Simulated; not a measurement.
Task: Write an input for a single-point calculation of RaAl3 with PBE (scalar-relativistic), a cutoff of 600 eV (density cutoff 5 times that), a Γ-centred 8×8×8 mesh and Gaussian smearing of 0.05 eV, without spin polarisation. Forces, stress and eigenvalues are wanted. The structure:
```
Ra Al
1.0
     4.8781338605    0.0000000000    0.0000000000
     0.0000000000    4.8781338605    0.0000000000
     0.0000000000    0.0000000000    4.8781338605
Ra Al
1 3
Direct
  0.0000000000 0.0000000000 0.0000000000
  0.0000000000 0.5000000000 0.5000000000
  0.5000000000 0.5000000000 0.0000000000
  0.5000000000 0.0000000000 0.5000000000
```

Result: 
```yaml
crystal:
  lattice:
    - [4.8781338605, 0.0, 0.0]
    - [0.0, 4.8781338605, 0.0]
    - [0.0, 0.0, 4.8781338605]
  atoms:
    - { symbol: Ra, position: [0.0, 0.0, 0.0] }
    - { symbol: Al, position: [0.0, 0.5, 0.5] }
    - { symbol: Al, position: [0.5, 0.5, 0.0] }
    - { symbol: Al, position: [0.5, 0.0, 0.5] }
basis:
  ecutwfc: 600
  ecutrho_ratio: 5
kpoints:
  mp_grid: { grid: [8, 8, 8] }
hamiltonian:
  xc: pbe
scf:
  occupations: { method: gaussian, width: 0.05 }
output:
  forces: true
  stress: true
  eigenvalues: true
```

Launched as:
```sh
dft run input.yaml --threads 2 --pin off --max-ram 2662MiB --backend cpu --events-out ev --progress --plain --runs-dir out
```

Run as written, it has 29 valence electrons, 3887 plane waves at Γ, 48 symmetry operations and 35 irreducible k-points; it took 7 SCF iterations in all. It took of the order of 18 core-seconds on a shared host.

The cell came from substitution into a structure type; no database entry of this phase was matched, which doesn't show that none exists.
